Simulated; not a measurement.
BaCSNCl:
```
CELL_PARAMETERS angstrom
      5.81132     0.00000     0.00000
      0.00000     4.57441     0.00000
     -1.34636     0.00000     8.47451
ATOMIC_POSITIONS crystal
  Ba 0.78914 0.75000 0.69868
  Ba 0.21086 0.25000 0.30132
  C  0.39287 0.25000 0.84619
  C  0.60713 0.75000 0.15381
  S  0.86605 0.75000 0.10282
  S  0.13395 0.25000 0.89718
  N  0.58108 0.25000 0.80976
  N  0.41892 0.75000 0.19024
  Cl 0.74794 0.25000 0.44856
  Cl 0.25206 0.75000 0.55144
```

Tensor components refer to the Cartesian frame of this cell.

Problem. Give the high-frequency dielectric tensor and the Born effective charge tensors of the independent atoms from DFPT, PBEsol in a plane-wave PAW code.

Solution. 
ε∞:
```
 4.37   0.00  -0.36
 0.00   3.15   0.00
-0.36   0.00   3.24
```
Z* of atom 1 (Ba), rows: field, columns: displacement, in e:
```
 2.95   0.00  -0.21
 0.00   2.78   0.00
-0.10   0.00   2.56
```
Z* of atom 3 (C), rows: field, columns: displacement, in e:
```
 2.93   0.00  -0.79
 0.00  -0.25   0.00
-0.84   0.00   0.09
```
Z* of atom 5 (S), rows: field, columns: displacement, in e:
```
-1.63   0.00   0.14
 0.00  -0.38   0.00
 0.25   0.00  -0.63
```
Z* of atom 7 (N), rows: field, columns: displacement, in e:
```
-2.79   0.00   0.70
 0.00  -0.96   0.00
 0.65   0.00  -0.77
```
Z* of atom 9 (Cl), rows: field, columns: displacement, in e:
```
-1.46   0.00   0.16
 0.00  -1.19   0.00
 0.04   0.00  -1.24
```

Space group P2_1/m. The first step of the workflow began from a Materials Project structure, measured or hypothetical; the Crystallography Open Database files this formula in space group No. 11, but the cells were not matched. Whether it is the stable phase at ambient conditions was not checked. The PBEsol relaxation kept the symmetry of its start; its stability against distortions is not shown here. Scalar-relativistic: spin–orbit coupling is off unless named, which matters more the heavier the elements.

Potentials: the later of the program's two PAW sets.
